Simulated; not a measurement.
A run. Input:

Input:
```yaml
crystal:
  lattice:
    - [6.5000021111, 0.0, 0.0]
    - [-3.2500010556, 5.6291669529, 0.0]
    - [0.0, 0.0, 5.17]
  atoms:
    - { symbol: Mg, position: [0.6666666667, 0.3333333333, 0.0] }
    - { symbol: O, position: [0.6666666667, 0.3333333333, 0.384] }
    - { symbol: Zn, position: [0.833333, 0.166667, 0.5] }
    - { symbol: O, position: [0.833333, 0.166667, 0.884] }
    - { symbol: Zn, position: [0.666666, 0.833333, 0.0] }
    - { symbol: O, position: [0.666666, 0.833333, 0.384] }
    - { symbol: Zn, position: [0.833333, 0.666666, 0.5] }
    - { symbol: O, position: [0.833333, 0.666666, 0.884] }
    - { symbol: Zn, position: [0.166667, 0.333334, 0.0] }
    - { symbol: O, position: [0.166667, 0.333334, 0.384] }
    - { symbol: Zn, position: [0.333334, 0.166667, 0.5] }
    - { symbol: O, position: [0.333334, 0.166667, 0.884] }
    - { symbol: Zn, position: [0.166667, 0.833333, 0.0] }
    - { symbol: O, position: [0.166667, 0.833333, 0.384] }
    - { symbol: Mg, position: [0.3333333333, 0.6666666667, 0.5] }
    - { symbol: O, position: [0.3333333333, 0.6666666667, 0.884] }
kpoints:
  mp_grid: { grid: [4, 4, 5] }
hamiltonian:
  xc: r2scan
  pseudopotentials: { paw: { folder: ./paw }, kind: paw }
scf:
  occupations: { method: gaussian, width: 0.05 }
relax:
  f_tol: 0.02
  max_steps: 150
  cell: {}
output: { eigenvalues: true }
```

Output (shortened):

```
Pseudopotential: Mg, paw, valence charge 10
Pseudopotential: O, paw, valence charge 6
Pseudopotential: Zn, paw, valence charge 12
Functional definition: r2SCAN
Crystal: 16 atoms, lattice volume = 189.168 Å³
Basis set: ecut = 500 eV, 4801 PW (Γ), exchange–correlation on 192×192×160 points (64 copies of the dense FFT grid, shifted against one another)
Bands: 86, of which v1, the nominal top of the filled ones, is band 70 counted from 1 (69 counted from 0)
Symmetry: 12 space group operations
Space group: P63mc (ITA 186), of the structure as read, at distance tolerance 5.7e-5 Å
k-points: 12 of 80 (time reversal used)
SCF iter   1: F=—  HF=-28368.710173 eV  |F-HF|=—  |Δ(HF+E_count)|=         —  Δρ=1.16e-1  dr2=1.37e1  dr2_τ=4.53e-1  ethr=3.10e-3  ⟨swp⟩=6.0  Hψ=4439  notcnv=0  defer=16
preconditioner: auto → Resta (q_TF=auto, 2.595 Å⁻¹)
SCF iter   2: F=—  HF=-28365.758773 eV  |F-HF|=—  |Δ(HF+E_count)|=    2.95e0  Δρ=3.32e-2  dr2=1.81e0  dr2_τ=7.28e-2  ethr=3.10e-3  ⟨swp⟩=3.0  Hψ=2154  notcnv=0  defer=112
SCF iter   3: F=—  HF=-28365.792539 eV  |F-HF|=—  |Δ(HF+E_count)|=   3.38e-2  Δρ=2.15e-2  dr2=7.15e-1  dr2_τ=1.93e-2  ethr=1.29e-3  ⟨swp⟩=2.0  Hψ=1916  notcnv=0  defer=112
SCF iter   4: F=—  HF=-28365.812167 eV  |F-HF|=—  |Δ(HF+E_count)|=   1.96e-2  Δρ=8.26e-3  dr2=7.84e-2  dr2_τ=2.15e-3  ethr=5.11e-4  ⟨swp⟩=2.4  Hψ=1660  notcnv=0  defer=112
SCF iter   5: F=—  HF=-28365.841475 eV  |F-HF|=—  |Δ(HF+E_count)|=   2.93e-2  Δρ=1.92e-3  dr2=5.51e-3  dr2_τ=1.29e-4  ethr=5.60e-5  ⟨swp⟩=2.0  Hψ=1915  notcnv=0  defer=113
SCF iter   6: F=—  HF=-28365.840666 eV  |F-HF|=—  |Δ(HF+E_count)|=   8.09e-4  Δρ=9.12e-4  dr2=8.07e-4  dr2_τ=2.39e-5  ethr=3.94e-6  ⟨swp⟩=2.0  Hψ=1671  notcnv=0  defer=113
SCF iter   7: F=—  HF=-28365.841188 eV  |F-HF|=—  |Δ(HF+E_count)|=   5.22e-4  Δρ=3.70e-4  dr2=1.80e-4  dr2_τ=2.35e-5  ethr=5.76e-7  ⟨swp⟩=2.0  Hψ=1653  notcnv=0  defer=113
SCF iter   8: F=—  HF=-28365.841160 eV  |F-HF|=—  |Δ(HF+E_count)|=   2.84e-5  Δρ=1.36e-4  dr2=2.15e-5  dr2_τ=1.34e-6  ethr=1.29e-7  ⟨swp⟩=2.0  Hψ=1663  notcnv=0  defer=113
SCF iter  11: F=-28365.841243 eV  HF=-28365.841243 eV  |F-HF|=2.75e-9  |Δ(HF+E_count)|=   6.76e-8  Δρ=3.09e-6  dr2=2.11e-8  dr2_τ=7.83e-10  ethr=7.14e-11  ⟨swp⟩=12.0  Hψ=5508  notcnv=0
SCF 1 converged in 11 iterations: F = -28365.841243 eV  dr2 = 2.11e-8
relax step   1: F+E_penalty+E_count = -28365.84124273 eV  Δ(F+E_penalty+E_count) = +0.000e0 eV  max|allowed force component| = 1.695e-1 eV/Å  Δτ_max = 0.0000 Å  P = -0.109 GPa  Ω = 189.168 Å³  (11 SCF iters, dr2 threshold 1.00e-7 eV, accepted)
Crystal: 16 atoms, lattice volume = 189.121 Å³
iter 1 solved again at ethr=9.23e-7 eV; its pass at ethr=3.10e-3 eV (dr2=1.29e-3 eV) is discarded
SCF iter   1: F=—  HF=-28365.847658 eV  |F-HF|=—  |Δ(HF+E_count)|=         —  Δρ=1.12e-3  dr2=1.24e-3  dr2_τ=6.01e-3  ethr=9.23e-7  ⟨swp⟩=2.3  Hψ=4255  notcnv=0
preconditioner: auto → Resta (q_TF=auto, 2.595 Å⁻¹)
SCF iter   2: F=—  HF=-28365.848386 eV  |F-HF|=—  |Δ(HF+E_count)|=   7.28e-4  Δρ=6.13e-4  dr2=3.09e-4  dr2_τ=1.71e-5  ethr=8.86e-7  ⟨swp⟩=2.0  Hψ=1775  notcnv=0
SCF iter   3: F=—  HF=-28365.848378 eV  |F-HF|=—  |Δ(HF+E_count)|=   7.05e-6  Δρ=2.61e-4  dr2=9.05e-5  dr2_τ=1.42e-5  ethr=2.21e-7  ⟨swp⟩=2.0  Hψ=1773  notcnv=0
SCF iter   4: F=—  HF=-28365.848364 eV  |F-HF|=—  |Δ(HF+E_count)|=   1.44e-5  Δρ=5.14e-5  dr2=4.69e-6  dr2_τ=2.61e-7  ethr=6.47e-8  ⟨swp⟩=2.0  Hψ=1750  notcnv=0
SCF iter   5: F=-28365.848365 eV  HF=-28365.848365 eV  |F-HF|=3.04e-7  |Δ(HF+E_count)|=   1.12e-6  Δρ=1.62e-5  dr2=6.70e-7  dr2_τ=2.20e-8  ethr=1.14e-9  ⟨swp⟩=7.8  Hψ=4834  notcnv=0
SCF 2 converged in 5 iterations: F = -28365.848365 eV  dr2 = 6.70e-7
relax step   2: F+E_penalty+E_count = -28365.84836491 eV  Δ(F+E_penalty+E_count) = -7.122e-3 eV  max|allowed force component| = 1.096e-1 eV/Å  Δτ_max = 0.0051 Å  P = -0.081 GPa  Ω = 189.121 Å³  energy of the carried Pulay correction = +4.045e-5 eV  (5 SCF …
Crystal: 16 atoms, lattice volume = 188.991 Å³
iter 1 solved again at ethr=1.21e-6 eV; its pass at ethr=3.10e-3 eV (dr2=1.69e-3 eV) is discarded
SCF iter   1: F=—  HF=-28365.850277 eV  |F-HF|=—  |Δ(HF+E_count)|=         —  Δρ=1.32e-3  dr2=1.70e-3  dr2_τ=9.07e-3  ethr=1.21e-6  ⟨swp⟩=2.4  Hψ=4275  notcnv=0
preconditioner: auto → Resta (q_TF=auto, 2.595 Å⁻¹)
SCF iter   2: F=—  HF=-28365.851785 eV  |F-HF|=—  |Δ(HF+E_count)|=   1.51e-3  Δρ=7.28e-4  dr2=4.73e-4  dr2_τ=2.44e-5  ethr=1.21e-6  ⟨swp⟩=2.0  Hψ=1773  notcnv=0
SCF iter   3: F=—  HF=-28365.851851 eV  |F-HF|=—  |Δ(HF+E_count)|=   6.69e-5  Δρ=3.34e-4  dr2=1.66e-4  dr2_τ=2.39e-5  ethr=3.38e-7  ⟨swp⟩=2.0  Hψ=1773  notcnv=0
SCF iter   4: F=—  HF=-28365.851823 eV  |F-HF|=—  |Δ(HF+E_count)|=   2.82e-5  Δρ=6.85e-5  dr2=1.11e-5  dr2_τ=4.97e-7  ethr=1.19e-7  ⟨swp⟩=2.0  Hψ=1669  notcnv=0
SCF iter   5: F=—  HF=-28365.851825 eV  |F-HF|=—  |Δ(HF+E_count)|=   1.36e-6  Δρ=2.42e-5  dr2=1.33e-6  dr2_τ=4.46e-8  ethr=7.91e-9  ⟨swp⟩=2.2  Hψ=1732  notcnv=0
SCF iter   6: F=-28365.851824 eV  HF=-28365.851825 eV  |F-HF|=6.25e-8  |Δ(HF+E_count)|=   5.20e-8  Δρ=6.54e-6  dr2=5.81e-8  dr2_τ=3.14e-9  ethr=5.36e-10  ⟨swp⟩=6.9  Hψ=4552  notcnv=0
SCF 3 converged in 6 iterations: F = -28365.851824 eV  dr2 = 5.81e-8
relax step   3: F+E_penalty+E_count = -28365.85182446 eV  Δ(F+E_penalty+E_count) = -3.460e-3 eV  max|allowed force component| = 1.770e-2 eV/Å  Δτ_max = 0.0072 Å  P = +0.010 GPa  Ω = 188.991 Å³  energy of the carried Pulay correction = +1.521e-4 eV  (6 SCF …
Crystal: 16 atoms, lattice volume = 188.991 Å³
iter 1 solved again at ethr=4.04e-8 eV; its pass at ethr=3.10e-3 eV (dr2=5.66e-5 eV) is discarded
SCF iter   1: F=—  HF=-28365.851623 eV  |F-HF|=—  |Δ(HF+E_count)|=         —  Δρ=4.54e-5  dr2=1.52e-7  dr2_τ=8.43e-8  ethr=4.04e-8  ⟨swp⟩=3.8  Hψ=7684  notcnv=0
preconditioner: auto → Resta (q_TF=auto, 2.595 Å⁻¹)
SCF iter   2: F=—  HF=-28365.851715 eV  |F-HF|=—  |Δ(HF+E_count)|=   9.27e-5  Δρ=2.28e-5  dr2=3.59e-8  dr2_τ=3.79e-7  ethr=1.08e-10  ⟨swp⟩=2.0  Hψ=1870  notcnv=0
SCF iter   3: F=—  HF=-28365.851716 eV  |F-HF|=—  |Δ(HF+E_count)|=   3.65e-7  Δρ=8.81e-6  dr2=7.95e-9  dr2_τ=5.51e-8  ethr=2.56e-11  ⟨swp⟩=2.0  Hψ=1760  notcnv=0
SCF iter   4: F=—  HF=-28365.851716 eV  |F-HF|=—  |Δ(HF+E_count)|=   7.68e-8  Δρ=5.68e-7  dr2=6.46e-10  dr2_τ=6.04e-11  ethr=5.68e-12  ⟨swp⟩=2.0  Hψ=1848  notcnv=0
SCF iter   5: F=—  HF=-28365.851716 eV  |F-HF|=—  |Δ(HF+E_count)|=  1.46e-11  Δρ=3.79e-7  dr2=1.94e-10  dr2_τ=5.32e-11  ethr=1.00e-12  ⟨swp⟩=6.7  Hψ=4098  notcnv=0
SCF iter   6: F=-28365.851716 eV  HF=-28365.851716 eV  |F-HF|=1.82e-11  |Δ(HF+E_count)|=  2.55e-11  Δρ=1.41e-7  dr2=2.31e-11  dr2_τ=8.77e-12  ethr=1.00e-12  ⟨swp⟩=4.0  Hψ=3381  notcnv=0
SCF 4 converged in 6 iterations: F = -28365.851716 eV  dr2 = 2.31e-11
relax step   4: F+E_penalty+E_count = -28365.85171590 eV  Δ(F+E_penalty+E_count) = +1.086e-4 eV  max|allowed force component| = 1.767e-2 eV/Å  Δτ_max = 0.0000 Å  P = +0.010 GPa  Ω = 188.991 Å³  stress off target by 4.57e-2 GPa  SCF on the basis re-selected at …
basis re-selected at this cell: Δ(F+E_penalty+E_count) = +1.086e-4 eV, ΔP =  0.000 GPa vs the last step
the relaxation is at rest under the 12 symmetry operations that the run kept from its start: a minimum is not shown …
SCF converged after 6 iterations
Free energy (F): -28365.851716 eV
Harris-Foulkes:  -28365.851716 eV  (|F-HF|=1.82e-11)
Internal energy: -28365.851716 eV  (E = F + TS)
E sigma→0 (E₀):  -28365.851716 eV
Fermi energy:    7.284072 eV
--- Per-component energies (eV) ---
  E_band       = -569.948190
  E_kinetic    = 2375.754690
  E_local      = -17301.263671  (includes V_loc(G=0)·N_el)
  E_nonlocal   = 5796.179569
  E_hartree    = 6399.913060
  E_xc         = -1036.591207
  E_vxc        = -1196.944011  (∫ρ·V_xc dr)
  E_paw        = -13438.815719  (= ΣΔE_a)
  E_vpaw       = -3115.883707  (= ΣTr[D̂ρ^β])
  E_aug_tail   = 0.002445  (compensation charges beyond the density's cutoff)
  E_vtau       = 72.380646  (kinetic-family band-sum trace: ∫τ·v_τ [+ j·A + Jᵃ·Aᵃ] dr)
  E_ewald      = -11159.627236
  E_core_change = -1.403646  (= ΣΔE_core)
  E_smearing   =  0.000000  (= −TS)
  E_closure    = 0.000000  (closes the sum)
  Σ components = -28365.851716   (vs F -28365.851716, Δ=0.00e0)
  [band-id]    e_kinetic+e_local+e_nonlocal+2·e_hartree+e_vxc+e_vpaw+e_augmentation_tail+e_vtau = -569.947920   (vs E_band -569.948190, Δ=2.70e-4)
--- Forces (eV/Å), atoms counted from 1 ---
  atom   1  Mg     0.00000000     0.00000000     0.01768419
  atom   2  O      0.00000000     0.00000000    -0.01005995
  atom   3  Zn    -0.00209775     0.00121113     0.01149913
  atom   4  O      0.00162535    -0.00093840    -0.01401186
  atom   5  Zn    -0.00209775    -0.00121113     0.01149913
  atom   6  O      0.00162535     0.00093840    -0.01401186
  atom   7  Zn     0.00000000    -0.00242227     0.01149913
  atom   8  O      0.00000000     0.00187679    -0.01401186
  atom   9  Zn     0.00000000     0.00242227     0.01149913
  atom  10  O      0.00000000    -0.00187679    -0.01401186
  atom  11  Zn     0.00209775     0.00121113     0.01149913
  atom  12  O     -0.00162535    -0.00093840    -0.01401186
  atom  13  Zn     0.00209775    -0.00121113     0.01149913
  atom  14  O     -0.00162535     0.00093840    -0.01401186
  atom  15  Mg     0.00000000     0.00000000     0.01768419
  atom  16  O      0.00000000     0.00000000    -0.01005995
  max |Σ_I F_I| component: 1.72e-4 eV/Å
--- Stress (GPa, compression-positive) ---
        0.037296       0.000000       0.000000
        0.000000       0.037296       0.000000
        0.000000       0.000000      -0.045750
  P = ⅓ Tr σ = 0.0096 GPa (0.096 kbar)
--- Band table (eV; the first three rows and the last of 12) ---
  k-point 0: bands = ["-68.9632", "-68.9632", "-34.0862", "-34.0860", "-34.0797", "-34.0797", "-34.0795", "-34.0795", "-12.3258", "-11.6655", "-11.6655", "-11.6182", "-11.5925", "-11.4357", "-11.4357", "-11.3991", "0.8231", "0.8231", "0.8646", "0.9166", …
  k-point 1: bands = ["-68.9632", "-68.9632", "-34.0862", "-34.0861", "-34.0797", "-34.0797", "-34.0796", "-34.0796", "-12.2598", "-11.6741", "-11.6406", "-11.6406", "-11.5872", "-11.4545", "-11.4545", "-11.4171", "0.7550", "0.7550", "0.8215", "0.8215", …
  k-point 2: bands = ["-68.9632", "-68.9632", "-34.0862", "-34.0862", "-34.0796", "-34.0796", "-34.0796", "-34.0796", "-12.0838", "-11.8598", "-11.5784", "-11.5784", "-11.5319", "-11.5071", "-11.5071", "-11.4665", "0.6428", "0.6428", "0.6601", "0.6601", …
  k-point 11: bands = ["-68.9632", "-68.9632", "-34.0862", "-34.0862", "-34.0797", "-34.0796", "-34.0796", "-34.0796", "-11.8930", "-11.7188", "-11.7163", "-11.6955", "-11.5869", "-11.5721", "-11.4951", "-11.4655", "0.6348", "0.6436", "0.7550", "0.7856", …
--- Relaxed structure (3 steps of the walk, 3 accepted, 1 SCFs on fresh bases) ---
  F+E_penalty+E_count = -28365.85171590 eV   max|allowed force component| = 1.767e-2 eV/Å   (the final SCF, on the basis selected at the relaxed cell)
  cell:  # Å, volume = 188.9906 Å³
    - [6.488369308070753, 2.881603991507396e-11, 0.0]
    - [-3.244184654060332, 5.619092649910125, 0.0]
    - [0.0, 0.0, 5.183684270866037]
  atoms:
    - { symbol: Mg, position: [0.6666666666666667, 0.3333333333333333, 0.0009169220793433546] }
    - { symbol: O, position: [0.6666666666666667, 0.3333333333333333, 0.38233597410526227] }
    - { symbol: Zn, position: [0.8342586433397463, 0.16574135666025375, 0.5007187206237212] }
    - { symbol: O, position: [0.8326257554424101, 0.16737424455759, 0.8835303139814108] }
    - { symbol: Zn, position: [0.6685172866794926, 0.8342586433397462, 0.0007187206237210943] }
    - { symbol: O, position: [0.66525151088482, 0.8326257554424099, 0.38353031398141046] }
    - { symbol: Zn, position: [0.8342586433397463, 0.6685172866794925, 0.5007187206237212] }
    - { symbol: O, position: [0.8326257554424099, 0.66525151088482, 0.8835303139814108] }
    - { symbol: Zn, position: [0.16574135666025372, 0.3314827133205075, 0.0007187206237210943] }
    - { symbol: O, position: [0.16737424455758998, 0.33474848911518, 0.38353031398141046] }
    - { symbol: Zn, position: [0.3314827133205075, 0.16574135666025375, 0.5007187206237212] }
    - { symbol: O, position: [0.33474848911517996, 0.16737424455759004, 0.8835303139814108] }
    - { symbol: Zn, position: [0.1657413566602537, 0.8342586433397463, 0.0007187206237210943] }
    - { symbol: O, position: [0.16737424455758995, 0.83262575544241, 0.38353031398141046] }
    - { symbol: Mg, position: [0.33333333333333326, 0.6666666666666667, 0.5009169220793435] }
    - { symbol: O, position: [0.33333333333333326, 0.6666666666666667, 0.8823359741052624] }
```

Cost: around 4 core-minutes (rough) on shared cores.

Space group P6_3mc. The start of the workflow was typed in or built on a structure type; neither database checked (COD, Materials Project) lists it. Whether it is the stable phase at ambient conditions was not checked. The r²SCAN relaxation kept the symmetry of its start; its stability against distortions is not shown here.

Potentials: the earlier of the program's two PAW sets. The files were generated under PBE; for other functionals the program regenerates the frozen cores, and for LDA and PBEsol the local potential too.

The program is a plane-wave DFT code.
